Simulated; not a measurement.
The relaxed structure here is a generated cell of Ge: the first start was made by placing the elements on the sites of a structure type, and the end was not matched to a known phase here, so it may be hypothetical. Known forms of Ge include space group No. 227.

One stationary structure of Ge. These are PBEsol (plane waves to 420 eV, PAW, scalar-relativistic) values and carry that method's errors.

```
CELL_PARAMETERS angstrom
      3.99832     0.00000     0.00000
     -1.99916     3.46264     0.00000
      0.00000     0.00000     6.59283
ATOMIC_POSITIONS crystal
  Ge 0.33333 0.66667 0.06285
  Ge 0.66667 0.33333 0.56285
  Ge 0.66667 0.33333 0.93715
  Ge 0.33333 0.66667 0.43715
```

Q: Determine the symmetry and give the standard cell with its independent sites.

A: Space group P6₃/mmc (No. 194); a = b = 3.998 Å, c = 6.593 Å, α = β = 90.00°, γ = 120.00°

```json
[
 {"atom": "Ge", "site": "4f", "symmetry": "3m.", "x": "0.3333", "y": "0.6667", "z": "0.0629"}
]
```

This is the AFLOW prototype A_hP4_194_f (as in C).

Q: Give the shortest distances between elements (the closest pairs, up to four, under 3.6 Å).

A: Ge–Ge 2.45 Å.

```json
{
  "volume_per_atom": "22.82 Å³",
  "band_gap": "no gap on the sampled points, where the bands overlap only slightly; such a result is sensitive to mesh and level"
}
```

No spin polarisation in the result.

The run could not lose the symmetry of its start; a randomly shaken copy of 8 atoms returns to this structure.
